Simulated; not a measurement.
## SrCaLaBiO6: La-139 NMR of the central transition

Cell: a Materials Project structure (computed, not necessarily an observed phase) whose atoms were relaxed with PBE, the cell held.

Space group Pc (No. 7); a = 5.9068, b = 6.1288, c = 10.3574 Å, β = 124.69°.

```
site  Wyckoff  site symmetry       x       y       z
  Sr       2a              1  0.7637  0.7964  0.7513
  Ca       2a              1  0.4995  0.7542  0.0011
  La       2a              1  0.2358  0.3071  0.7545
  Bi       2a              1  0.9999  0.2471  0.0006
  O9       2a              1  0.8928  0.9515  0.0658
 O10       2a              1  0.1294  0.4753  0.4318
 O13       2a              1  0.7662  0.4450  0.0522
 O14       2a              1  0.2350  0.9354  0.4403
 O17       2a              1  0.3404  0.6939  0.7376
 O18       2a              1  0.6372  0.2022  0.7648
```

One atom of each set is listed.

Method: Kohn–Sham DFT, PBE, plane waves and PAW, scalar-relativistic, 420 eV cutoff, Γ-centred 5×4×3 k-points, Fermi–Dirac smearing 0.02 eV.

La-139 has I = 7/2 and Q = 206.0 mb (Pyykkö 2018); at 16.4 T its Larmor frequency is ν₀ = 99.4 MHz (from the bare nuclear moment; shielding lowers the observed one by a per cent or two). Only the quadrupole interaction is simulated: positions count from each site's isotropic chemical shift, and shift anisotropy, dipolar and J coupling are left out.

Simulated pattern of one La site (static powder, Gaussian broadening 40 kHz):

(offset (kHz), height): (-705.2, 0), (-658.0, 12), (-610.7, 33), (-563.5, 35), (-516.3, 37), (-469.0, 39), (-421.8, 42), (-374.6, 44), (-327.4, 48), (-280.1, 52), (-232.9, 57), (-185.7, 64), (-138.4, 77), (-91.2, 100), (-44.0, 91), (3.3, 88), (50.5, 97), (97.7, 84), (145.0, 44), (192.2, 36), (239.4, 33), (286.6, 29), (333.9, 11), (381.1, 0)

Question: Which |C_Q| and η does the pattern imply?

Answer: The pattern spans 977 kHz before broadening and its centre of gravity is at -132 kHz, which fixes P_Q; the places of the horns and steps fix η. That gives P_Q = 71.8 MHz, |C_Q| = 65.6 MHz and η = 0.77. The sign of C_Q can't be read from the pattern.

Without spin–orbit coupling (the program notes it for La) the gradients can shift by some per cent, and by up to a factor of two, as the program warns.

The relaxation (5 steps) took 6.1 min of wall time (12 min of CPU time) and 1.2 GiB at its peak, on 2 threads of Intel Xeon Processor @ 2.50GHz (Skylake/Cascade Lake) (x86_64; 62 cores open to the job, memory cap 5.0 GiB, no GPU), a shared host with a load of 0.9 a core.
